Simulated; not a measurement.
A starting guess for NiGe2:

```
CELL_PARAMETERS angstrom
     -1.60431     1.60431     3.92661
      1.60431    -1.60431     3.92661
      1.60431     1.60431    -3.92661
ATOMIC_POSITIONS crystal
  Ni 0.00000 0.00000 0.00000
  Ge 0.33530 0.33530 0.00000
  Ge 0.66470 0.66470 0.00000
```
Starting moments (μB, in the order of the atoms Ni Ge Ge): 2.0 0.0 0.0.

Question: What pressure and largest force component does the unnamed program at the PBE level (PAW) find here?

Answer: 17.2 GPa and 0.50 eV/Å.

Question: Cell and atoms are relaxed under the start's symmetry. What changes?

Answer: The volume grows by 13.5 % and the energy changes by -95 meV/atom; space group I4/mmm. Structure at the end of this first relaxation, on a coarse k-mesh:
```
CELL_PARAMETERS angstrom
     -1.69870     1.69870     3.97638
      1.69870    -1.69870     3.97638
      1.69870     1.69870    -3.97638
ATOMIC_POSITIONS crystal
  Ni 0.00000 0.00000 0.00000
  Ge 0.33833 0.33833 0.00000
  Ge 0.66167 0.66167 0.00000
```

The cell is a constructed one: a structure type filled with these elements; neither database checked (COD, Materials Project) lists it. Its standing as an ambient phase is unchecked. The PBE relaxation kept the symmetry of its start; its stability against distortions is not shown here. The workflow began spin-polarised and lost its moments.

Potentials: the later of the program's two PAW sets.
